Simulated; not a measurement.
**Na3TlTe2 and its competing phases**

The calculation used DFT PBE, scalar-relativistic, plane waves, PAW. Settings: cutoff 420 eV, Γ-centred meshes spaced at most about 0.3 Å⁻¹, and about 0.25 Å⁻¹ or finer for metals (2π included), Gaussian smearing. No spin polarisation.

Formation energies are uncorrected and refer to the elements' standard structures at the same level.

Temperature and zero-point effects are left out. These runs have no spin–orbit coupling, which can matter for Te and Tl. The reference form of Te is held partly by dispersion forces, which this level lacks.

The competitors are the elements and 11 reference phases of this chemical system (from databases or known types, among them Na2Te, Na2Tl, Na3Tl, Na3Tl4, NaTe3, NaTl, NaTl3, Tl2Te), relaxed at the same level; other known phases may be missing.

The candidate was reached from: GdCo3B2 type (P6/mmm).

```
Na Tl Te
1.0
     7.26479    0.00000    0.00000
    -3.63240    6.29150    0.00000
     0.00000    0.00000    4.57466
Na Tl Te
3 1 2
Cartesian
  3.6324 0.0000 2.2873
  1.8162 3.1457 2.2873
  -1.8162 3.1457 2.2873
  0.0000 0.0000 0.0000
  0.0000 4.1943 0.0000
  3.6324 2.0972 0.0000
```

The lowest competing mixture at this composition:

| phase | space group | source | share of atoms | ΔE_f (eV/atom) |
| --- | --- | --- | --- | --- |
| Na2Te | Fm-3m (No. 225) | COD | 0.7500 | -0.940 |
| Tl2Te | C2/c (No. 15) | Materials Project | 0.2500 | -0.300 |

Question: What are the hull's energy here, the candidate's formation energy and its margin?

Answer: The hull lies at -0.780 eV/atom, the weighted sum of the last column. The candidate has -0.526 eV/atom, which is 0.25 eV/atom above it. The candidate matches no cell in the subsets of the Crystallography Open Database and the Materials Project at hand. The margin is far too high for a likely synthesis.
